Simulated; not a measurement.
BaTiHO2 in space group P4/mmm (No. 123; Ba on 1d, Ti on 1a, O on 2f, H on 1b) at seven volumes, PBEsol (plane waves, PAW), shape and atoms relaxed at each. One row is withheld.

| V (Å³/atom) | P (GPa) |
|---|---|
| 11.363 | 14.77 |
| 11.738 | ? |
| 12.113 | 4.14 |
| 12.487 | -0.01 |
| 12.862 | -3.51 |
| 13.236 | -6.47 |
| 13.611 | -8.93 |

Q: Fit the shown pressures and predict the withheld one.

A: P = (3/2)B₀(x^(7/2) − x^(5/2))[1 + (3/4)(B′ − 4)(x − 1)] with x = (V₀/V)^(2/3). Least squares on the six rows gives V₀ = 12.487 Å³/atom, B₀ = 126 GPa, B′ = 4.56. At V = 11.738, x = 1.0421 and P = 8.98 GPa. The run itself gave 9.03 GPa.

The start of the workflow was typed in or built on a structure type; neither database checked (COD, Materials Project) lists it. Whether it is the stable phase at ambient conditions was not checked. The cell was relaxed with PBEsol under the symmetry of its start; whether a distortion lowers the energy is not shown. Magnetic state: ferromagnetic, chosen from 4 collinear starts compared on coarse meshes (ties went to the first, and starts can fall back to one state), not a proven ground state. No Hubbard U is applied. Spin–orbit coupling is left out wherever it is not named.

Potentials: the earlier of the program's two PAW sets. The files were generated under PBE; for other functionals the program regenerates the frozen cores, and for LDA and PBEsol the local potential too.
